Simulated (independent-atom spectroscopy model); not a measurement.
## X-ray reflectivity of W / Ti / GaN

Model calculation of the specular X-ray reflectivity by Parratt recursion with Névot-Croce roughness and Henke factors; no beam divergence or background; θ is the grazing angle of incidence, not 2θ. Photon energy 8047.8 eV; layers from the top.

| layer | density (g/cm³) | thickness (nm) | roughness of its top (nm) |
| --- | --- | --- | --- |
| W | 17.53 | 1.7 | 0.52 |
| Ti | 3.95 | 54.8 | 0.51 |
| GaN | 6.15 | substrate | 0.52 |

```tsv
θ (°)	log₁₀ R
0.07	-0.01
0.09	-0.02
0.11	-0.02
0.13	-0.03
0.15	-0.04
0.17	-0.04
0.19	-0.05
0.21	-0.06
0.23	-0.07
0.25	-0.10
0.27	-0.15
0.29	-0.28
0.31	-0.49
0.33	-0.51
0.35	-0.55
0.37	-0.66
0.39	-0.84
0.41	-0.73
0.43	-0.91
0.45	-0.98
0.47	-0.91
0.49	-1.04
0.51	-1.15
0.53	-1.07
0.55	-1.14
0.57	-1.29
0.59	-1.25
0.61	-1.24
0.63	-1.38
0.65	-1.43
0.67	-1.37
0.69	-1.44
0.71	-1.56
0.73	-1.54
0.75	-1.52
0.77	-1.63
0.79	-1.71
0.81	-1.66
0.83	-1.68
0.85	-1.80
0.87	-1.84
0.89	-1.79
0.91	-1.84
0.93	-1.96
0.95	-1.96
0.97	-1.93
0.99	-2.01
1.01	-2.11
1.03	-2.09
1.05	-2.08
```

The reflectivity stays below one half from 0.31° on. Away from its ends the grid shows 10 minima deeper than 0.02 in log₁₀ R, and log₁₀ R is -2.1 at 1.05°. Above the critical angle this step would barely resolve the fastest fringes.
